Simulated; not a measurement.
Unnamed-code input:

Unnamed-code input:
```yaml
crystal:
  lattice:
    - [2.9434676784, 0.0, 0.0]
    - [-1.4717338392, 2.5491177847, 0.0]
    - [0.0, 0.0, 7.5859]
  atoms:
    - { symbol: Nb, position: [0.3333333333, 0.6666666667, 0.6994] }
    - { symbol: Nb, position: [0.3333333333, 0.6666666667, 0.3006] }
    - { symbol: Si, position: [0.0, 0.0, 0.0] }
    - { symbol: B, position: [0.0, 0.0, 0.5] }
    - { symbol: B, position: [0.6666666667, 0.3333333333, 0.5] }
kpoints:
  mp_grid: { grid: [9, 9, 3] }
hamiltonian:
  xc: r2scan
  pseudopotentials: { paw: { folder: ./paw }, kind: paw }
scf:
  occupations: { method: gaussian, width: 0.05 }
relax:
  f_tol: 0.02
  max_steps: 150
  cell: {}
output: { eigenvalues: true }
```

Output (shortened):

```
Relaxation: its limit of steps is 150 (relax.max_steps)
Pseudopotentials: kind: paw
Pseudopotential: Nb, paw, valence charge 13
Pseudopotential: Si, paw, valence charge 4
Pseudopotential: B, paw, valence charge 3
Functional definition: r2SCAN
Crystal: 5 atoms, lattice volume = 56.919 Å³
Basis set: ecut = 500 eV, 1467 PW (Γ), exchange–correlation on 96×96×240 points (64 copies of the dense FFT grid, shifted against one another)
Bands: 23, of which v1, the nominal top of the filled ones, is band 18 counted from 1 (17 counted from 0)
Symmetry: 12 space group operations
Space group: P-6m2 (ITA 187), of the structure as read, at distance tolerance 3.8e-5 Å
k-points: 24 of 243 (time reversal used)
PAW frozen core: Nb, regenerated for the run's functional
PAW frozen core: Si, regenerated for the run's functional
PAW frozen core: B, regenerated for the run's functional
Initial density: superposition of atomic densities (chi_scale 0.1, normalization cell, long waves kept (reshape's long-wave potential 0.06 eV rms))
Initial wavefunctions: pseudopotential atomic-orbital guess
Eigensolver: davidson
Functional: x = r2scan, c = r2scan; τ floored in thin density (d = 2e-4 eV/Å³)
all-band conjugate gradients solve this SCF's bands
SCF 1 converged in 10 iterations: F = -10081.556555 eV  dr2 = 8.14e-8
relax step   1: F+E_penalty+E_count = -10081.55655533 eV  Δ(F+E_penalty+E_count) = +0.000e0 eV  max|allowed force component| = 3.810e0 eV/Å  Δτ_max = 0.0000 Å  P = +25.498 GPa  Ω = 56.919 Å³  (10 SCF iters, dr2 threshold 1.00e-7 eV, accepted)
density extrapolation: transplant  |δρ|_rms = 5.211e-2 e/Å³  SAD shift = 2.561e-1 e/Å³
Crystal: 5 atoms, lattice volume = 58.364 Å³
Basis set: ecut = 500 eV, 1491 PW (Γ), exchange–correlation on 96×96×240 points (64 copies of the dense FFT grid, shifted against one another)
Initial density: handed on by an earlier stage of this run
Initial wavefunctions: those handed on with the density
SCF 2 converged in 8 iterations: F = -10082.731182 eV  dr2 = 5.55e-8
relax step   2: F+E_penalty+E_count = -10082.73118152 eV  Δ(F+E_penalty+E_count) = -1.175e0 eV  max|allowed force component| = 3.638e-1 eV/Å  Δτ_max = 0.1635 Å  P = +8.427 GPa  Ω = 58.364 Å³  energy of the carried Pulay correction = -5.035e-4 eV  (8 SCF …
density extrapolation: transplant  |δρ|_rms = 5.006e-2 e/Å³  SAD shift = 4.883e-2 e/Å³
Crystal: 5 atoms, lattice volume = 60.429 Å³
Basis set: ecut = 500 eV, 1525 PW (Γ), exchange–correlation on 96×96×240 points (64 copies of the dense FFT grid, shifted against one another)
SCF 3 converged in 7 iterations: F = -10082.888777 eV  dr2 = 2.70e-8
relax step   3: F+E_penalty+E_count = -10082.88877673 eV  Δ(F+E_penalty+E_count) = -1.576e-1 eV  max|allowed force component| = 6.753e-1 eV/Å  Δτ_max = 0.0078 Å  P = +0.331 GPa  Ω = 60.429 Å³  energy of the carried Pulay correction = -1.201e-3 eV  (7 SCF …
density extrapolation: transplant  |δρ|_rms = 4.807e-2 e/Å³  SAD shift = 5.135e-2 e/Å³
Crystal: 5 atoms, lattice volume = 60.124 Å³
Basis set: ecut = 500 eV, 1531 PW (Γ), exchange–correlation on 96×96×240 points (64 copies of the dense FFT grid, shifted against one another)
SCF 4 converged in 6 iterations: F = -10082.911367 eV  dr2 = 2.62e-7
relax step   4: F+E_penalty+E_count = -10082.91136668 eV  Δ(F+E_penalty+E_count) = -2.259e-2 eV  max|allowed force component| = 1.603e-1 eV/Å  Δτ_max = 0.0359 Å  P = +0.763 GPa  Ω = 60.124 Å³  energy of the carried Pulay correction = -1.100e-3 eV  (6 SCF …
density extrapolation: transplant  |δρ|_rms = 4.828e-2 e/Å³  SAD shift = 1.127e-2 e/Å³
Crystal: 5 atoms, lattice volume = 60.257 Å³
SCF 5 converged in 6 iterations: F = -10082.914972 eV  dr2 = 2.44e-8
relax step   5: F+E_penalty+E_count = -10082.91497191 eV  Δ(F+E_penalty+E_count) = -3.605e-3 eV  max|allowed force component| = 2.296e-2 eV/Å  Δτ_max = 0.0067 Å  P = -0.059 GPa  Ω = 60.257 Å³  energy of the carried Pulay correction = -1.144e-3 eV  (6 SCF …
density extrapolation: transplant  |δρ|_rms = 4.833e-2 e/Å³  SAD shift = 1.479e-3 e/Å³
Crystal: 5 atoms, lattice volume = 60.251 Å³
SCF 6 converged in 4 iterations: F = -10082.915112 eV  dr2 = 1.16e-7
relax step   6: F+E_penalty+E_count = -10082.91511239 eV  Δ(F+E_penalty+E_count) = -1.405e-4 eV  max|allowed force component| = 6.509e-4 eV/Å  Δτ_max = 0.0006 Å  P = +0.002 GPa  Ω = 60.251 Å³  energy of the carried Pulay correction = -1.142e-3 eV  (4 SCF …
density extrapolation: transplant  |δρ|_rms = 4.831e-2 e/Å³  SAD shift = 2.445e-4 e/Å³
Crystal: 5 atoms, lattice volume = 60.252 Å³
SCF 7 converged in 4 iterations: F = -10082.915115 eV  dr2 = 2.35e-9
relax step   7: F+E_penalty+E_count = -10082.91511480 eV  Δ(F+E_penalty+E_count) = -2.404e-6 eV  max|allowed force component| = 1.349e-4 eV/Å  Δτ_max = 0.0001 Å  P = -0.001 GPa  Ω = 60.252 Å³  energy of the carried Pulay correction = -1.143e-3 eV  (4 SCF …
Crystal: 5 atoms, lattice volume = 60.252 Å³
Basis set: ecut = 500 eV, 1525 PW (Γ), exchange–correlation on 96×96×216 points (64 copies of the dense FFT grid, shifted against one another)
Initial wavefunctions: pseudopotential atomic-orbital guess (no wavefunctions were taken with the density)
SCF 8 converged in 5 iterations: F = -10082.916988 eV  dr2 = 4.63e-11
relax step   8: F+E_penalty+E_count = -10082.91698825 eV  Δ(F+E_penalty+E_count) = -1.873e-3 eV  max|allowed force component| = 2.164e-4 eV/Å  Δτ_max = 0.0000 Å  P = +0.016 GPa  Ω = 60.252 Å³  stress off target by 2.49e-2 GPa  SCF on the basis re-selected at …
SCF converged after 5 iterations
Stability not checked: this state was not tested for a lower state beside it, because too few of the mixer's solves of this state at the end of the SCF gave a …
Free energy (F): -10082.916988 eV
Harris-Foulkes:  -10082.916988 eV  (|F-HF|=3.09e-11)
Internal energy: -10082.913634 eV  (E = F + TS)
E sigma→0 (E₀):  -10082.915311 eV
Entropy (-TS):   -0.003355 eV (-0.671 meV/atom)
Fermi energy:    16.100639 eV
--- Per-component energies (eV) ---
  E_band       = -135.409251
  E_kinetic    = 888.222053
  E_local      = -1664.156214  (includes V_loc(G=0)·N_el)
  E_nonlocal   = 224.244195
  E_hartree    = 605.600261
  E_xc         = -438.936316
  E_vxc        = -583.347865  (∫ρ·V_xc dr)
  E_paw        = -6876.013759  (= ΣΔE_a)
  E_vpaw       = -245.628783  (= ΣTr[D̂ρ^β])
  E_aug_tail   = 0.000065  (compensation charges beyond the density's cutoff)
  E_vtau       = 34.056856  (kinetic-family band-sum trace: ∫τ·v_τ [+ j·A + Jᵃ·Aᵃ] dr)
  E_ewald      = -2821.375741
  E_core_change = -0.498178  (= ΣΔE_core)
  E_smearing   = -0.003355  (= −TS)
  E_closure    = 0.000000  (closes the sum)
  Σ components = -10082.916988   (vs F -10082.916988, Δ=0.00e0)
--- Forces (eV/Å), atoms counted from 1 ---
  atom   1  Nb     0.00000000     0.00000000     0.00021635
  atom   2  Nb     0.00000000     0.00000000    -0.00021635
  atom   3  Si     0.00000000     0.00000000     0.00000000
  atom   4  B      0.00000000     0.00000000     0.00000000
  atom   5  B      0.00000000     0.00000000     0.00000000
  max |Σ_I F_I| component: 8.33e-17 eV/Å
--- Stress (GPa, compression-positive) ---
        0.024918       0.000000       0.000000
        0.000000       0.024918       0.000000
        0.000000       0.000000      -0.003140
  P = ⅓ Tr σ = 0.0156 GPa (0.156 kbar)
  The stress holds the Pulay correction. Without it, at fixed plane waves, as pw.x and ABINIT print it: P = -0.0435 GPa
  The stress includes an estimate of the error left by incomplete SCF convergence (largest component -0.0001 GPa).
--- Band table (eV; the first three rows and the last of 24) ---
  k-point 0: bands = ["-40.7285", "-40.7050", "-16.4700", "-16.1357", "-15.7935", "-15.7935", "-15.7644", "-15.7644", "2.4978", "5.9789", "8.5210", "12.6133", "12.6133", "12.7011", "14.7502", "15.2442", "15.2442", "15.7523", "15.7523", "17.7430", "18.0666", "18.0666", "18.1664"]
  k-point 1: bands = ["-40.7269", "-40.7066", "-16.4333", "-16.1748", "-15.7915", "-15.7915", "-15.7665", "-15.7665", "2.6670", "5.3830", "9.4960", "11.9199", "12.6410", "12.6410", "15.1738", "15.4218", "15.4218", "15.5778", "15.5778", "17.0992", "17.4905", "17.4905", "18.5476"]
  k-point 2: bands = ["-40.7196", "-40.6962", "-16.4525", "-16.1232", "-15.8732", "-15.8403", "-15.8115", "-15.7813", "2.7201", "6.0973", "8.8692", "11.7764", "12.3624", "12.8886", "14.1594", "14.9520", "15.2204", "15.3160", "16.0689", "17.6681", "17.9430", "18.3879", "18.8608"]
  k-point 23: bands = ["-40.6408", "-40.6216", "-16.2681", "-16.2529", "-16.2399", "-16.2112", "-16.1973", "-16.0421", "6.3453", "6.3470", "8.9960", "9.0914", "11.6248", "12.4745", "12.5547", "12.6319", "12.8661", "14.8265", "18.0150", "18.4040", "18.4386", "19.7352", "20.3280"]
  band table: 23 of 23 bands, residual norms ≤ 1.0e-3 eV
--- Relaxed structure (7 steps of the walk, 7 accepted, 1 SCFs on fresh bases) ---
  F+E_penalty+E_count = -10082.91698825 eV   max|allowed force component| = 2.164e-4 eV/Å   (the final SCF, on the basis selected at the relaxed cell)
to start a new deck from the relaxed geometry:
  cell:  # Å, volume = 60.2520 Å³
    - [3.1612650932800976, 0.0, 0.0]
    - [-1.5806325466400488, 2.7377358788775474, 0.0]
    - [0.0, 0.0, 6.961758323496905]
  atoms:
    - { symbol: Nb, position: [0.3333333333333333, 0.6666666666666666, 0.7275064329872468] }
    - { symbol: Nb, position: [0.3333333333333333, 0.6666666666666666, 0.27249356701275307] }
    - { symbol: Si, position: [-1.4802973661453342e-17, -2.3684757860264052e-17, 0.0] }
    - { symbol: B, position: [-1.4802973661453342e-17, -2.3684757860264052e-17, 0.5] }
    - { symbol: B, position: [0.6666666666666666, 0.3333333333333333, 0.5] }
```

Cost: roughly 50 core-seconds on shared cores.

The start of the workflow was typed in or built on a structure type; neither database checked (COD, Materials Project) lists it. Whether it is the stable phase at ambient conditions was not checked. The r²SCAN relaxation kept the symmetry of its start; whether a distortion lowers the energy is not shown. The run is not spin-polarised. Spin–orbit coupling is left out wherever it is not named.

Potentials: the earlier of the program's two PAW sets. The files were generated under PBE; for other functionals the program regenerates the frozen cores, and for LDA and PBEsol the local potential too.

The unnamed code is a plane-wave DFT program.
